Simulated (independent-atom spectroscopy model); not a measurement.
Calculated: refractive index n = 1 − δ + i β from Henke atomic scattering factors, independent atoms; the tables cover 30 eV to 30 keV.

The intended calculation: NdAl₂Cu₉, density 7.683 g/cm³, photon energy 6930.3 eV.

Q: This was typed. What does the program do?

```yaml
formula: Nd9Al2Cu
density: 7.683   # g/cm3
photon_energy: 6930.3   # eV
```

A: It runs and returns δ = 2.432e-05, β = 5.327e-06. The atom counts were typed in reverse order, Nd₉Al₂Cu for NdAl₂Cu₉. The sound input gives δ = 2.825e-05 and β = 1.749e-06.
